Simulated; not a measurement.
ZrTi3Si8 and its competing phases

Theory: DFT PBE, scalar-relativistic, plane waves, PAW. All cells share a 420 eV cutoff and Γ-centred k meshes spaced at most about 0.3 Å⁻¹ (about 0.25 or finer for metals, 2π included). No spin polarisation.

Formation energies are uncorrected and refer to the elements' standard structures at the same level.

These are static total energies at zero pressure.

The competitors are the elements and 18 reference phases of this chemical system (from databases or known types, among them Ti3Si, Ti5Si, Ti5Si3, Ti5Si4, TiSi, TiSi2, Zr2Si, Zr3Si), relaxed at the same level; other known phases may be missing.

The candidate was reached from: Ti/Zr ordered on a cell of TiSi2.

```
CELL_PARAMETERS angstrom
4.85690 0.00000 0.00000
1.23066 4.82493 0.00000
1.16074 1.13153 7.59803
ATOMIC_POSITIONS crystal
Zr 0.37718 0.37472 0.12578
Ti 0.87398 0.87465 0.62470
Ti 0.25171 0.25105 0.74977
Ti 0.74868 0.74825 0.25060
Si 0.38134 0.71042 0.78803
Si 0.88414 0.19966 0.30186
Si 0.86840 0.54891 0.94966
Si 0.36836 0.04012 0.46140
Si 0.74703 0.41665 0.58311
Si 0.23095 0.92391 0.07616
Si 0.76430 0.07694 0.91186
Si 0.25394 0.58472 0.42707
```

Task: Is it stable, and against what?

Result: Not stable. Its formation energy is -0.541 eV/atom. The lowest competing mixture at this composition is this:

```tsv
phase	space group	source	share of atoms	ΔE_f (eV/atom)
TiSi2	Cmcm (No. 63)	Materials Project	0.7500	-0.566
ZrSi2	Cmcm (No. 63)	Materials Project	0.2500	-0.666
```

The mixture lies at -0.591 eV/atom, and the candidate lies 50 meV/atom above it. The candidate matches no cell in the subsets of the Crystallography Open Database and the Materials Project at hand. Such a margin is small enough for a metastable phase. Whether it is a true minimum wasn't tested by phonons. It holds Si–Si nets (shortest 2.52 Å).
